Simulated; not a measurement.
Monolayer Ta (flat triangular-type, P6/mmm in the vacuum cell, 1 atoms) under equal strain ε along x and y, atoms relaxed, plane-wave PAW r²SCAN+D4. Strained cells keep size and symmetry, so buckling is not allowed; words on stability below refer to the unstrained layer.

```tsv
ε (%)	tension xx (N/m)
-4	-8.67
-2	?
0	0.01
2	3.42
4	5.89
```

### Question
Fit the shown tensions and predict the withheld one.

### Answer
A parabola gives σ = 0.06 + 182.4ε + (-902)ε² N/m, whose slope estimates C11 + C12. At ε = -0.02 that is -3.95 N/m. The run itself gave -4.25 N/m.

The layer was typed in or built on a layer type; whether it exists free-standing was not checked. It is flat by the symmetry kept. The r²SCAN+D4 relaxation kept the symmetry of its start; whether a distortion lowers the energy is not shown. No starting moments were set in these runs, and the cell holds one atom, so no antiferromagnetic order was within reach. The pairwise dispersion correction was not fitted to metals. Spin–orbit coupling is left out wherever it is not named.

Potentials: the later of the program's two PAW sets.
